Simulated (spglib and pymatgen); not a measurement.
CdI₂: trigonal, a = 4.2893 Å, b = 4.2893 Å, c = 42.9043 Å, α = 90.00°, β = 90.00°, γ = 120.00°.

Problem. Give the spacings of the planes (-2 -1 3) and (203) and the angle between them.

Solution. d(-2 -1 3) = 1.397 Å, d(203) = 1.842 Å, angle between normals 156.9°; both lie in the zone [-3 12 2].

Problem. Compute d for (-1 -2 3) and (1 -2 1) and their interplanar angle.

Solution. d(-1 -2 3) = 1.397 Å, d(1 -2 1) = 2.142 Å, angle between normals 49.0°; both lie in the zone [111].

Problem. Give the spacings of the planes (103) and (323) and the angle between them.

Solution. d(103) = 3.595 Å, d(323) = 0.851 Å, angle between normals 25.6°; both lie in the zone [-3 3 1].

Structure: Materials Project mp-567442, relaxed with DFT. Analysis: spglib and pymatgen, 0.01 Å.
